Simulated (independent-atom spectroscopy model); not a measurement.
# X-ray reflectivity of InP / LiNbO₃ / Zr / GaN

Model calculation of the specular X-ray reflectivity by Parratt recursion with Névot-Croce roughness and Henke factors; no beam divergence or background; θ is the grazing angle of incidence, not 2θ. Photon energy 8047.8 eV; layers from the top.

```csv
layer,density (g/cm³),thickness (nm),roughness of its top (nm)
InP,4.57,18.7,0.23
LiNbO₃,4.34,22.5,0.84
Zr,5.87,2.11,0.36
GaN,6.15,substrate,0.26
```

(θ (°), log₁₀ R): (0.070, -0.02), (0.090, -0.02), (0.110, -0.03), (0.130, -0.04), (0.150, -0.04), (0.170, -0.05), (0.190, -0.06), (0.210, -0.07), (0.230, -0.09), (0.250, -0.12), (0.270, -0.17), (0.290, -0.34), (0.310, -0.44), (0.330, -1.13), (0.350, -0.81), (0.370, -1.07), (0.390, -1.78), (0.410, -1.53), (0.430, -1.44), (0.450, -1.72), (0.470, -2.07), (0.490, -1.90), (0.510, -1.81), (0.530, -1.98), (0.550, -2.34), (0.570, -2.43), (0.590, -2.25), (0.610, -2.25), (0.630, -2.46), (0.650, -2.70), (0.670, -2.63), (0.690, -2.50), (0.710, -2.53), (0.730, -2.73), (0.750, -2.96), (0.770, -2.93), (0.790, -2.82), (0.810, -2.84), (0.830, -3.01), (0.850, -3.21)

The reflectivity stays below one half from 0.29° on. Away from its ends the grid shows 6 minima deeper than 0.02 in log₁₀ R, and log₁₀ R is -3.2 at 0.85°.
